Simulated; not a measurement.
Data:

Relaxed MgS (rock salt):

```xyz
4
Lattice="0.0000 5.2297 5.2297 2.6149 0.0000 2.6149 2.6149 2.6149 0.0000" Properties=species:S:1:pos:R:3 pbc="T T T"
Mg     2.6149     2.6149     2.6149
Mg     2.6149     5.2297     5.2297
S      0.0000     0.0000     0.0000
S      2.6149     2.6149     5.2297
```

A phonon eigenvector at L = (0.5, 0.0, 0.0) is frozen into this cell: atom i moves by Q times the vector below, so Q is the largest atomic displacement, in Å. The cell is held. (q is in reciprocal vectors of the primitive cell; the cell shown is doubled to hold the pattern.)

```csv
atom,x,y,z
Mg1,-0.577,0.577,0.577
Mg2,0.577,-0.577,-0.577
```

Atoms not listed stay in place.

Computed with PBE (plane waves to 420 eV, PAW, scalar-relativistic). k mesh 11×11×11 (Γ-centred), Fermi-Dirac smearing 0.05 eV. E stands for the smeared free energy. MgS was relaxed with its symmetry unable to fall. The relaxation of MgS began in P3_121 and ended in this group. The zero of ΔE is the undisplaced structure.

The scan covers Q from -0.280 to 0.280 Å in 13 points.

Q: Which space group does the distorted structure have?

A: R-3m (No. 166), lowered from Fm-3m.

Q: What is the energy change at Q = 0.280 Å?

A: 875 meV/cell.

Q: What harmonic wavenumber does the curvature at Q = 0 give?

A: 355 cm⁻¹.

(For displaced atoms, the force is minus the slope of the energy, and its curvature is a force constant, which sets phonon frequencies.)
